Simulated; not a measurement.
CsCl (Fm-3m) from a database structure, relaxed with r2SCAN, was run under altered settings. All numbers are computed, without spin polarisation but where a row says otherwise.

```xyz
2
Lattice="0.0000 3.5021 3.5021 3.5021 0.0000 3.5021 3.5021 3.5021 0.0000" Properties=species:S:1:pos:R:3 pbc="T T T"
Cs    0.0000    0.0000    0.0000
Cl    3.5021    3.5021    3.5021
```

The base run's other keys:
```yaml
kpoints:
  mp_grid: { grid: [4, 4, 4] }
hamiltonian:
  xc: r2scan
scf:
  occupations: { method: fixed }
  n_extra_bands: 4
```

It takes 6 iterations with 2133 plane waves at 500 eV and 8 k points, and leaves a mean stress of +0.02 GPa. The gap over this mesh is 5.486 eV. It ran on 4 threads of Intel(R) Xeon(R) Platinum 8488C (Sapphire Rapids), with other jobs on the host.

Outcomes, with energy and stress as changes against the base:
```csv
setting,outcome,ΔF (meV/atom),Δ mean stress (GPa),gap on the mesh (eV),iterations,wall time
scf.occupations: gaussian 0.5,converged,0.0,0.00,5.486,6,1 s
basis.ecutwfc: 350,"converged, warned",+1.6,0.00,5.487,6,1 s
"kpoints.mp_grid.grid: [2, 2, 2]",converged,+8.4,+0.08,5.474,6,1.1 s
scf.mixing.ndim: 2,converged,0.0,0.00,5.486,6,1.1 s
scf.occupations: fermi_dirac 0.2,converged,0.0,0.00,5.486,6,1.1 s
scf.n_extra_bands: 0,converged,0.0,0.00,5.486,6,1.1 s
hamiltonian.pseudopotentials: nc (cutoff then 930 eV),converged,–,0.00,5.484,7,2 s
scf.mixing.ndim: 30,converged,0.0,0.00,5.486,6,1.1 s
scf.mixing.beta: 1.0,converged,0.0,0.00,5.486,6,1 s
scf.mixing.beta: 0.05,converged,0.0,0.00,5.486,7,1.2 s
basis.ecutwfc: 600,converged,-0.2,0.00,5.486,6,1.3 s
scf.occupations: methfessel_paxton 1.5,"converged, warned",+3.7,-0.03,5.479,6,1.1 s
```
A dash marks a value that wasn't obtained or can't be compared. Stress is positive in compression. The base took 1.2 s.

- basis.ecutwfc: 350. 1243 plane waves in place of 2133. The free energy moves by +1.6 meV an atom, the mean stress by 0.00 GPa and the gap on the mesh by +0.001 eV (to 5.487). The basis is too small: these are errors of the cutoff. Warned: cutoff below recommended.
- kpoints.mp_grid.grid: [2, 2, 2]. The free energy moves by +8.4 meV an atom, the mean stress by +0.08 GPa and the gap on the mesh by -0.012 eV (to 5.474). The mesh is too coarse.
- scf.occupations: methfessel_paxton 1.5. The free energy moves by +3.7 meV an atom, the mean stress by -0.03 GPa and the gap on the mesh by -0.007 eV (to 5.479). The term −TS is +37 meV an atom, of a sign that arises since this scheme's broadening is partly negative. Warned: smearing energy in gap.

Within 1 meV an atom, 0.1 GPa and 0.005 eV of the base stay: scf.occupations: gaussian 0.5; scf.mixing.ndim: 2; scf.occupations: fermi_dirac 0.2; scf.n_extra_bands: 0; scf.mixing.ndim: 30; scf.mixing.beta: 1.0; scf.mixing.beta: 0.05; basis.ecutwfc: 600.

Spin-orbit coupling is left out.
